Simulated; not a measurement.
Relaxed Mg₂Ge (anti-fluorite):

```
Mg2Ge
1.0
    0.00000     3.18187     3.18187
    3.18187     0.00000     3.18187
    3.18187     3.18187     0.00000
Ge Mg
1 2
Direct
  0.00000   0.00000   0.00000
  0.25000   0.25000   0.25000
  0.75000   0.75000   0.75000
```

Level of theory: PBEsol (plane waves to 420 eV, PAW, scalar-relativistic). k mesh 7×7×7 (Γ-centred), Fermi-Dirac smearing 0.05 eV. As the smearing reaches across the gap at some points, energies and forces of such displacements shift with the k mesh and the smearing. Mg2Ge was relaxed with its symmetry unable to fall.

One atom of the cell was then moved (with its periodic images), all else fixed, and the forces (eV/Å) came out as:

```tsv
atom	Fx	Fy	Fz
Ge1	-2.380	-2.380	-3.461
Mg2	3.331	3.331	3.469
Mg3	-0.951	-0.951	-0.008
```

**Question.** Which atom was moved, and by which vector (Å)?

**Answer.** Mg2, by (-0.59, -0.59, 0.00), 0.83 Å in all.

(For displaced atoms, the force is minus the slope of the energy, and its curvature is a force constant, which sets phonon frequencies.)
